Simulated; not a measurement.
**TlPd3: stiffness from a series of strains**

```yaml
crystal:
  lattice:
    - [-2.07300, 2.07300, 3.74850]
    - [2.07300, -2.07300, 3.74850]
    - [2.07300, 2.07300, -3.74850]
  atoms:
    - { symbol: Tl, position: [0.00000, 0.00000, 0.00000] }
    - { symbol: Pd, position: [0.75000, 0.25000, 0.50000] }
    - { symbol: Pd, position: [0.25000, 0.75000, 0.50000] }
    - { symbol: Pd, position: [0.50000, 0.50000, 0.00000] }
```

Atom numbers follow the list: Tl1, Pd2, Pd3, Pd4.

The cell is COD entry 1522856, as deposited and not checked against the literature; nothing was relaxed.

Spin polarisation is left out, and whether a magnetic state lies lower isn't shown here.

No spin–orbit coupling, which matters for the heavy atoms here.

Method: DFT, PBEsol, all-electron LAPW, scalar-relativistic.

Numerical set-up: a Γ-centred 12×12×12 k mesh, Fermi–Dirac smearing of 0.08 eV, basis error target 1 meV/atom, no spin polarisation.

The strain is applied along the Cartesian axes of the cell as listed (the other components stay zero). Fractional coordinates are held (clamped ions).

σ is the change of stress from the unstrained cell, whose pressure is -0.07 GPa (positive in compression); in σ tension is positive, so slopes are stress–strain coefficients at that pressure. In a metal the k mesh adds noise.

Only quantities that a quadratic follows smoothly over the whole series are listed; rougher ones are left out.

```tsv
εxx = εyy	σzz (GPa)	σxx (GPa)
-0.0200	-6.92	-7.63
-0.0100	-3.26	-3.59
0.0000	0.00	0.00
0.0200	5.47	5.97
```

(1) Fit the series and read off the stiffness at zero strain.

(2) One run, at εxx = εyy = 0.0100, is withheld. Predict its row.

## Answers

(1) Least-squares fits y = p0 + p1 x + p2 x² to the rows give σzz (GPa): p1 = 310, p2 = -1800; σxx (GPa): p1 = 340, p2 = -2100. So C13 + C23 = 310 GPa and C11 + C12 = 340 GPa, for these axes.

(2) The fits give 2.92, 3.20; the run gave 2.89, 3.17.

Run times: 5 timed runs behind this (inputs of 4 atoms) took 5.4 to 8.6 min of wall time each (median 6.4 min), on one thread of AMD EPYC 7R43 (Zen 3) or Arm Neoverse V2. Launch command: `dft run input.yaml --threads 1 --pin off --max-ram 4096MiB --backend cpu --events-out ev --progress --plain --runs-dir out`. The hosts were shared, and the program was a development build.
